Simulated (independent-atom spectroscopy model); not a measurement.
# X-ray reflectivity of Sn / In / SiO₂ / V / GaAs

Model calculation of the specular X-ray reflectivity by Parratt recursion with Névot-Croce roughness and Henke factors; no beam divergence or background; θ is the grazing angle of incidence, not 2θ. Photon energy 6930.3 eV; layers from the top.

```tsv
layer	density (g/cm³)	thickness (nm)	roughness of its top (nm)
Sn	6.83	3.14	0.86
In	6.51	27	0.19
SiO₂	2	40.9	0.68
V	5.22	3.66	0.36
GaAs	5.32	substrate	0.98
```

(θ (°), log₁₀ R): (0.070, -0.02), (0.090, -0.03), (0.110, -0.04), (0.130, -0.04), (0.150, -0.05), (0.170, -0.06), (0.190, -0.07), (0.210, -0.08), (0.230, -0.09), (0.250, -0.10), (0.270, -0.11), (0.290, -0.13), (0.310, -0.15), (0.330, -0.18), (0.350, -0.22), (0.370, -0.28), (0.390, -0.38), (0.410, -0.60), (0.430, -0.82), (0.450, -0.95), (0.470, -0.97), (0.490, -1.10), (0.510, -1.63), (0.530, -1.57), (0.550, -1.50), (0.570, -1.59), (0.590, -1.46), (0.610, -1.64), (0.630, -2.37), (0.650, -2.16), (0.670, -2.06), (0.690, -2.20), (0.710, -1.88), (0.730, -1.87), (0.750, -2.36), (0.770, -2.83), (0.790, -2.53), (0.810, -2.93), (0.830, -2.57), (0.850, -2.18), (0.870, -2.31), (0.890, -2.89), (0.910, -2.86), (0.930, -2.89), (0.950, -4.19), (0.970, -2.92), (0.990, -2.58), (1.010, -2.82), (1.030, -3.18), (1.050, -2.90), (1.070, -3.03), (1.090, -4.33), (1.110, -3.46), (1.130, -3.12), (1.150, -3.46), (1.170, -3.43), (1.190, -3.04), (1.210, -3.16), (1.230, -4.07), (1.250, -4.21)

The reflectivity stays below one half from 0.39° on. Away from its ends the grid shows 11 minima deeper than 0.02 in log₁₀ R, and log₁₀ R is -4.2 at 1.25°. Above the critical angle this step would barely resolve the fastest fringes.
